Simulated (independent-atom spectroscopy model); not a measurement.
Calculated thin-foil intensities (RBEB ionisation, xraylib yields and rates) for an ideal detector. Only a fixed set of main lines is modelled (Kα, Kβ; from Sc Lℓ, Lη, Lα, Lβ1-4,6,15, Lγ1-3; from Gd Mα and Mβ, which are rough), and Siegbahn partners within 80 eV are merged at their weighted mean. Lines under 0.5 % are left out. Conditions: 100 keV beam, spectrum up to 20 keV.

Problem. Which composition gives this spectrum?

```
energy (keV)  relative intensity
       2.050               100.0
       2.127                46.5
       3.045                 2.3
       3.272                0.74
       3.443                60.5
       3.663                25.5
       3.734                10.6
       3.905                 7.2
       4.132                 3.1
       4.376                 2.1
       8.266                 2.7
       9.362                 5.6
       9.443                49.7
       9.975                0.54
      10.840                0.67
      10.854                 2.5
      11.071                19.9
      11.235                 3.0
      11.248                10.2
      12.942                 3.9
      13.273                0.64
      13.361                0.81
```

In this model the signal per atom, relative to the largest, is 1.00 for the peak at 2.050, 0.605 for the peak at 3.443.

A. Sn₄Pt
B. SnPt
C. Sn₃Pt₂
D. Sn₂Pt

Solution. B. Assignments: 2.050 Pt Mα1,2, 2.127 Pt Mβ, 3.045 Sn Lℓ, 3.272 Sn Lη, 3.443 Sn Lα1,2, 3.663 Sn Lβ1, 3.734 Sn Lβ3,4, 3.905 Sn Lβ2,15, 4.132 Sn Lγ1, 4.376 Sn Lγ2,3, 8.266 Pt Lℓ, 9.362 Pt Lα2, 9.443 Pt Lα1, 9.975 Pt Lη, 10.840 Pt Lβ6, 10.854 Pt Lβ4, 11.071 Pt Lβ1, 11.235 Pt Lβ3, 11.248 Pt Lβ2,15, 12.942 Pt Lγ1, 13.273 Pt Lγ2, 13.361 Pt Lγ3. Intensity over signal per atom gives Pt 100.0/1.00 ≈ 100, Sn 60.5/0.605 ≈ 100, in the ratio 1 : 1.
